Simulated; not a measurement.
Input file for the unnamed code:

Unnamed-code input:
```yaml
crystal:
  lattice:
    - [-1.636262615, 1.636262615, 1.636262615]
    - [1.636262615, -1.636262615, 1.636262615]
    - [1.636262615, 1.636262615, -1.636262615]
  atoms:
    - { symbol: Nb, position: [0.0, 0.0, 0.0] }
kpoints:
  mp_grid: { grid: [17, 17, 17] }
basis: { xc_grid: 2 }
hamiltonian:
  xc: pbesol
  pseudopotentials: { kind: paw }
scf:
  occupations: { method: gaussian, width: 0.1 }
relax:
  f_tol: 0.002
  max_steps: 60
  cell: { stress_tol: 0.015 }
output: { eigenvalues: true }
```

Output (shortened):

```
Relaxation: its limit of steps is 60 (relax.max_steps)
Pseudopotentials: kind: paw
Pseudopotential: Nb, paw, valence charge 13
Functional definition: PBEsol
Crystal: 1 atoms, lattice volume = 17.523 Å³
Basis set: ecut = 420 eV, 321 PW (Γ), exchange–correlation on 40×40×40 points (8 copies of the dense FFT grid, shifted against one another)
Bands: 11, of which v1, the nominal top of the filled ones, is band 7 counted from 1 (6 counted from 0)
Symmetry: 48 space group operations
Space group: Im-3m (ITA 229), of the structure as read, at distance tolerance 2.6e-5 Å
k-points: 165 of 4913
PAW frozen core: Nb, regenerated for the run's functional, and the local potential with it
Initial wavefunctions: pseudopotential atomic-orbital guess
Eigensolver: davidson
Functional: x = pbesol(κ = 0.804, μ = 0.12345679012345678), c = pbesol(β = 0.046)
SCF iter   1: F=—  HF=-4495.459058 eV  |F-HF|=—  |Δ(HF+E_count)|=         —  Δρ=6.04e-3  dr2=5.17e-3  ethr=1.77e-3  ⟨swp⟩=5.0  Hψ=10550  notcnv=0
all-band conjugate gradients solve this SCF's bands
preconditioner: auto → none
SCF iter   2: F=—  HF=-4495.457241 eV  |F-HF|=—  |Δ(HF+E_count)|=   1.82e-3  Δρ=2.01e-3  dr2=2.52e-4  ethr=3.98e-5  ⟨swp⟩=2.2  Hψ=3840  notcnv=0
SCF iter   3: F=—  HF=-4495.457202 eV  |F-HF|=—  |Δ(HF+E_count)|=   3.92e-5  Δρ=7.20e-4  dr2=3.05e-5  ethr=1.93e-6  ⟨swp⟩=1.0  Hψ=1767  notcnv=0
SCF iter   4: F=—  HF=-4495.457200 eV  |F-HF|=—  |Δ(HF+E_count)|=   2.38e-6  Δρ=3.36e-5  dr2=7.81e-8  ethr=2.35e-7  ⟨swp⟩=1.0  Hψ=1767  notcnv=0
iter 5 did not close the SCF: its close was put off for the readings that it lacked (scf_convergence_deferred on its scf_iter line)
SCF iter   5: F=-4495.457200 eV  HF=-4495.457200 eV  |F-HF|=6.89e-10  |Δ(HF+E_count)|=   7.50e-8  Δρ=4.49e-6  dr2=1.22e-9  ethr=6.01e-10  ⟨swp⟩=2.1  Hψ=2829  notcnv=0
SCF iter   6: F=-4495.457200 eV  HF=-4495.457200 eV  |F-HF|=1.82e-12  |Δ(HF+E_count)|=  3.90e-10  Δρ=1.74e-7  dr2=1.75e-12  ethr=9.41e-12  ⟨swp⟩=2.0  Hψ=5947  notcnv=0
SCF 1 converged in 6 iterations: F = -4495.457200 eV  dr2 = 1.75e-12
relax step   1: F+E_penalty+E_count = -4495.45719958 eV  Δ(F+E_penalty+E_count) = +0.000e0 eV  max|allowed force component| = 0.000e0 eV/Å  Δτ_max = 0.0000 Å  P = -0.410 GPa  Ω = 17.523 Å³  (6 SCF iters, dr2 threshold 1.00e-7 eV, accepted)
density extrapolation: transplant  |δρ|_rms = 5.690e-2 e/Å³  SAD shift = 7.101e-3 e/Å³
Crystal: 1 atoms, lattice volume = 17.396 Å³
Initial density: handed on by an earlier stage of this run
Initial wavefunctions: those handed on with the density
iter 1 solved again at ethr=2.92e-8 eV; its pass at ethr=3.10e-3 eV (dr2=3.80e-6 eV) is discarded
SCF iter   1: F=—  HF=-4495.457017 eV  |F-HF|=—  |Δ(HF+E_count)|=         —  Δρ=2.63e-4  dr2=4.78e-6  ethr=2.92e-8  ⟨swp⟩=2.9  Hψ=13259  notcnv=0
preconditioner: auto → none
SCF iter   2: F=—  HF=-4495.457020 eV  |F-HF|=—  |Δ(HF+E_count)|=   2.29e-6  Δρ=1.17e-4  dr2=8.06e-7  ethr=2.92e-8  ⟨swp⟩=2.0  Hψ=2638  notcnv=0
SCF iter   3: F=-4495.457021 eV  HF=-4495.457021 eV  |F-HF|=7.30e-10  |Δ(HF+E_count)|=   8.35e-7  Δρ=2.14e-5  dr2=3.84e-8  ethr=7.69e-10  ⟨swp⟩=3.0  Hψ=6056  notcnv=0
SCF 2 converged in 3 iterations: F = -4495.457021 eV  dr2 = 3.84e-8
relax step   2: F+E_penalty+E_count = -4495.45702060 eV  Δ(F+E_penalty+E_count) = +1.790e-4 eV  max|allowed force component| = 0.000e0 eV/Å  Δτ_max = 0.0000 Å  P = +0.911 GPa  Ω = 17.396 Å³  energy of the carried Pulay correction = +1.737e-5 eV  (3 SCF iters, dr2 threshold 1.00e-7 eV, rejected (line search))
density extrapolation: transplant  |δρ|_rms = 5.698e-2 e/Å³  SAD shift = 4.896e-3 e/Å³
Crystal: 1 atoms, lattice volume = 17.484 Å³
iter 1 solved again at ethr=1.08e-8 eV; its pass at ethr=3.10e-3 eV (dr2=1.40e-6 eV) is discarded
SCF iter   1: F=—  HF=-4495.457255 eV  |F-HF|=—  |Δ(HF+E_count)|=         —  Δρ=1.61e-4  dr2=1.79e-6  ethr=1.08e-8  ⟨swp⟩=3.3  Hψ=13412  notcnv=0
preconditioner: auto → none
SCF iter   2: F=—  HF=-4495.457256 eV  |F-HF|=—  |Δ(HF+E_count)|=   1.12e-6  Δρ=7.21e-5  dr2=3.15e-7  ethr=1.08e-8  ⟨swp⟩=2.0  Hψ=2612  notcnv=0
SCF iter   3: F=—  HF=-4495.457256 eV  |F-HF|=—  |Δ(HF+E_count)|=   3.20e-7  Δρ=1.23e-5  dr2=1.40e-8  ethr=2.42e-9  ⟨swp⟩=1.0  Hψ=1815  notcnv=0
SCF iter   4: F=—  HF=-4495.457256 eV  |F-HF|=—  |Δ(HF+E_count)|=   2.39e-9  Δρ=1.59e-6  dr2=1.02e-10  ethr=1.07e-10  ⟨swp⟩=2.2  Hψ=2710  notcnv=0
SCF iter   5: F=—  HF=-4495.457256 eV  |F-HF|=—  |Δ(HF+E_count)|=  2.09e-11  Δρ=1.52e-7  dr2=1.24e-12  ethr=7.86e-13 (applied; sched 1.00e-12)  ⟨swp⟩=2.7  Hψ=2824  notcnv=0
SCF iter   6: F=-4495.457256 eV  HF=-4495.457256 eV  |F-HF|=1.82e-12  |Δ(HF+E_count)|=  1.82e-12  Δρ=1.14e-8  dr2=7.96e-15  ethr=1.00e-12  ⟨swp⟩=4.0  Hψ=5665  notcnv=0
SCF 3 converged in 6 iterations: F = -4495.457256 eV  dr2 = 7.96e-15
relax step   3: F+E_penalty+E_count = -4495.45725611 eV  Δ(F+E_penalty+E_count) = -5.653e-5 eV  max|allowed force component| = 0.000e0 eV/Å  Δτ_max = 0.0000 Å  P = -0.003 GPa  Ω = 17.484 Å³  energy of the carried Pulay correction = +5.403e-6 eV  (6 SCF iters, accepted)
Crystal: 1 atoms, lattice volume = 17.484 Å³
Initial wavefunctions: pseudopotential atomic-orbital guess (no wavefunctions were taken with the density)
iter 1 solved again at ethr=2.36e-8 eV; its pass at ethr=3.10e-3 eV (dr2=3.06e-6 eV) is discarded
SCF iter   1: F=—  HF=-4495.457250 eV  |F-HF|=—  |Δ(HF+E_count)|=         —  Δρ=2.91e-6  dr2=1.75e-10  ethr=2.36e-8  ⟨swp⟩=3.1  Hψ=15889  notcnv=0
preconditioner: auto → none
SCF iter   2: F=—  HF=-4495.457251 eV  |F-HF|=—  |Δ(HF+E_count)|=   5.66e-7  Δρ=1.32e-6  dr2=3.21e-11  ethr=1.35e-12  ⟨swp⟩=2.7  Hψ=3122  notcnv=0
SCF iter   3: F=-4495.457251 eV  HF=-4495.457251 eV  |F-HF|=1.82e-12  |Δ(HF+E_count)|=  3.37e-11  Δρ=1.66e-7  dr2=5.00e-13  ethr=1.00e-12  ⟨swp⟩=3.1  Hψ=7608  notcnv=0
SCF 4 converged in 3 iterations: F = -4495.457251 eV  dr2 = 5.00e-13
relax step   4: F+E_penalty+E_count = -4495.45725054 eV  Δ(F+E_penalty+E_count) = +5.577e-6 eV  max|allowed force component| = 0.000e0 eV/Å  Δτ_max = 0.0000 Å  P = -0.003 GPa  Ω = 17.484 Å³  stress off target by 2.62e-3 GPa  SCF on the basis re-selected at this cell (its energy is not comparable with the rows above)  (3 SCF iters)
basis re-selected at this cell: Δ(F+E_penalty+E_count) = +5.577e-6 eV, ΔP =  0.000 GPa vs the last step
SCF converged after 3 iterations
Stability not checked (too_few_readings)
Free energy (F): -4495.457251 eV
Harris-Foulkes:  -4495.457251 eV  (|F-HF|=1.82e-12)
Internal energy: -4495.450178 eV  (E = F + TS)
E sigma→0 (E₀):  -4495.453714 eV
Entropy (-TS):   -0.007072 eV (-7.072 meV/atom)
Fermi energy:    18.256429 eV
--- Per-component energies (eV) ---
  E_band       = -60.324919
  E_kinetic    = 396.183070
  E_local      = -677.287192  (includes V_loc(G=0)·N_el)
  E_nonlocal   = 121.863637
  E_hartree    = 210.532778
  E_xc         = -174.887026
  E_vxc        = -213.047407  (∫ρ·V_xc dr)
  E_paw        = -3017.904061  (= ΣΔE_a)
  E_vpaw       = -109.102581  (= ΣTr[D̂ρ^β])
  E_aug_tail   = 0.000006  (compensation charges beyond the density's cutoff)
  E_ewald      = -1354.140098
  E_core_change = 0.188709  (= ΣΔE_core)
  E_smearing   = -0.007072  (= −TS)
  E_closure    =  0.000000  (closes the sum)
  Σ components = -4495.457251   (vs F -4495.457251, Δ=0.00e0)
  [band-id]    e_kinetic+e_local+e_nonlocal+2·e_hartree+e_vxc+e_vpaw+e_augmentation_tail = -60.324912   (vs E_band -60.324919, Δ=6.56e-6)
--- Forces (eV/Å), atoms counted from 1 ---
  atom   1  Nb     0.00000000     0.00000000     0.00000000
  max |Σ_I F_I| component: 0.0 eV/Å
--- Stress (GPa, compression-positive) ---
       -0.002622       0.000000       0.000000
        0.000000      -0.002622       0.000000
        0.000000       0.000000      -0.002622
  P = ⅓ Tr σ = -0.0026 GPa (-0.026 kbar)
  The stress holds the Pulay correction. Without it, at fixed plane waves, as pw.x and ABINIT print it: P = -0.0245 GPa
  The stress includes an estimate of the error left by incomplete SCF convergence (largest component  0.0000 GPa; it does not cover the PAW one-centre terms).
--- Band table (eV; the first three rows and the last of 165) ---
  k-point 0: bands = ["-35.9430", "-11.2068", "-11.2068", "-11.2068", "12.2716", "18.6151", "18.6151", "18.6151", "21.6243", "21.6243", "32.4580"]
  k-point 1: bands = ["-35.9338", "-11.2620", "-11.2234", "-11.2074", "12.4203", "18.5219", "18.5935", "18.7581", "21.4773", "21.6239", "32.5829"]
  k-point 2: bands = ["-35.9072", "-11.4179", "-11.2707", "-11.2088", "12.8425", "18.2674", "18.4997", "19.1810", "21.1791", "21.6316", "32.8870"]
  k-point 164: bands = ["-35.4708", "-12.2315", "-12.2213", "-12.2213", "14.3851", "14.4117", "23.8031", "23.8031", "24.0351", "27.3652", "27.9406"]
  band table: 11 of 11 bands, residual norms ≤ 1.0e-3 eV
--- Relaxed structure (3 steps of the walk, 2 accepted, 1 SCFs on fresh bases) ---
  F+E_penalty+E_count = -4495.45725054 eV   max|allowed force component| = 0.000e0 eV/Å   (the final SCF, on the basis selected at the relaxed cell)
to start a new deck from the relaxed geometry:
  cell:  # Å, volume = 17.4837 Å³
    - [-1.6350266291681828, 1.6350266291681828, 1.6350266291681828]
    - [1.6350266291681828, -1.6350266291681828, 1.6350266291681828]
    - [1.6350266291681828, 1.6350266291681828, -1.6350266291681828]
  atoms:
    - { symbol: Nb, position: [0.0, 0.0, 0.0] }
```

Cost: very roughly 10 core-seconds on shared cores.

Symmetry was held in the PBEsol relaxation. The run is not spin-polarised. Spin–orbit coupling is left out wherever it is not named.

Potentials: the later of the program's two PAW sets.

The unnamed code is a plane-wave DFT program.
